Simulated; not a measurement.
ZrS2 (CdI2 type)

```xyz
3
Lattice="3.6348 0.0000 0.0000 -1.8174 3.1478 0.0000 0.0000 0.0000 5.7197" Properties=species:S:1:pos:R:3 pbc="T T T"
Zr     0.0000     0.0000     0.0000
S      0.0000     2.0986     1.4604
S      1.8174     1.0493     4.2592
```

Scan: atom 3 (S, nearest neighbour Zr at 2.557 Å; its periodic images, 3.6 Å or more away, move with it) is displaced towards the nearest neighbour, direction (0.711, -0.410, 0.571) in Cartesian axes, by s. The other atoms stay.

Computed with PBE-D3(BJ) (plane waves to 420 eV, PAW, scalar-relativistic). k mesh 8×8×5 (Γ-centred), Fermi-Dirac smearing 0.05 eV. E stands for the smeared free energy. ZrS2 is run without spin polarisation. ZrS2 was relaxed with its symmetry unable to fall. ΔE is measured from the undisplaced structure.

```tsv
s (Å)	ΔE (meV/cell)
-0.260	152
-0.208	103
-0.156	62
-0.104	29
-0.052	8
0.000	0
0.052	9
0.104	39
0.156	95
0.208	182
0.260	309
```

Problem. What force constant k = d²E/ds² at s = 0 does the table give?

Solution. 6.2 eV/Å². It is the second difference of the nearest points, corrected with the next pair.

Problem. With k = 6.21 eV/Å² from the forces, is the well harmonic out to s = 0.260 Å?

Solution. ½ks² = 210 meV/cell against the computed 309 meV/cell, so the well is stiffer than harmonic there.

(A displaced cell: forces are minus the slopes of the energy, force constants its curvatures, and phonons follow from these.)
